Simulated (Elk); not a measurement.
GaFe (P-6m2): Kerr rotation and ellipticity

```yaml
crystal:
  lattice:
    - [2.74813, 0.00000, 0.00000]
    - [-1.37407, 2.37995, 0.00000]
    - [0.00000, 0.00000, 4.03078]
  atoms:
    - { symbol: Ga, position: [0.00000, 0.00000, 0.50000] }
    - { symbol: Fe, position: [0.66667, 0.33333, 0.00000] }
```

Geometry: a structure from the Materials Project; nothing is relaxed.

Functional, mesh and filling: LDA, 12×12×7 k mesh, Fermi–Dirac smearing of 0.03 eV. Elk is version 11.2.3 with local patches, all-electron APW+lo. Site moments are integrated in spheres about the atoms. Seed fields start moments on Fe2↑.

Spin–orbit coupling is on, with moments along z. The ground state is converged again, to looser thresholds, on a 18×18×11 mesh, where the moments are read and the optical conductivity of independent particles is summed with a Lorentzian width of 0.2 eV and a Drude term of the same width. θ + iε = −σxy/(σxx √(1 + 4πiσxx/ω)) for light along z, polarised along x, and the spin magnetisation along +z, which has the majority spins' angular momentum along −z.

Site moments (μB): Ga1 -0.06, Fe2 2.06. Cell moment 1.96 μB. Orbital moments in the spheres (μB, signed like the spin moments): Ga1 0.000, Fe2 +0.083.

Problem. Where is the Kerr rotation largest under 7 eV, and what does the spectrum look like?

Solution. -0.83° at 1.0 eV.
```
ħω (eV)  rotation θ (°)  ellipticity ε (°)  Re σxx (10¹⁵ s⁻¹)  ω Im σxy (10³⁰ s⁻²)
   0.40          -0.122             +0.300               4.14               +0.155
   0.60          -0.383             +0.447               3.21               +0.229
   0.80          -0.688             +0.332               2.91               +0.277
   1.00          -0.829             +0.036               2.86               +0.305
   1.20          -0.789             -0.149               2.84               +0.297
   1.40          -0.792             -0.393               2.98               +0.383
   1.60          -0.508             -0.607               2.93               +0.386
   1.80          -0.351             -0.523               3.09               +0.363
   2.00          -0.223             -0.524               3.47               +0.437
   2.20          -0.167             -0.446               3.95               +0.474
   2.39          -0.113             -0.436               4.47               +0.556
   2.59          -0.070             -0.412               4.78               +0.575
   2.79          -0.036             -0.397               4.77               +0.544
   2.99          +0.046             -0.369               4.72               +0.519
   3.19          +0.084             -0.322               5.13               +0.533
   3.39          +0.130             -0.235               5.53               +0.429
   3.59          +0.111             -0.216               6.09               +0.469
   3.79          +0.151             -0.114               6.56               +0.244
   3.99          +0.093             -0.050               7.75               +0.126
   4.19          +0.022             -0.041               9.66               +0.159
   4.39          +0.013             -0.080              11.24               +0.354
   4.59          +0.043             -0.069              11.46               +0.087
   4.79          +0.026             -0.029              11.70               -0.055
   4.99          +0.011             -0.028              10.86               -0.029
   5.19           0.000             -0.013               9.10               +0.002
   5.39          -0.023             -0.015               8.03               +0.114
   5.59          -0.021             -0.029               7.51               +0.089
   5.79          -0.010             -0.014               7.02               +0.032
   5.99          -0.017              0.000               6.33               +0.074
   6.19          -0.032             +0.019               5.72               +0.154
   6.39          -0.058             +0.013               5.38               +0.236
   6.59          -0.055             -0.003               4.99               +0.186
   6.78          -0.055             +0.004               4.52               +0.183
   6.98          -0.061             +0.006               4.20               +0.186
```

Elk makes no search for lower states. An unnamed-code run of the same cell ends with similar spin moments, but no second code checked the orbital moments or the optical spectrum, which moves with the basis, the empty states and the mesh. The magnetic state is the one that this cell and start allow. It needn't be the compound's measured order, which may need a larger cell or be absent.

Time and hardware: the Elk run behind this (2 atoms in its input, 3 SCF iterations) took 7.5 min (wall time) on 2 threads of Arm Neoverse V1. The command was `OMP_NUM_THREADS=2 elk`. The host was shared with other jobs.
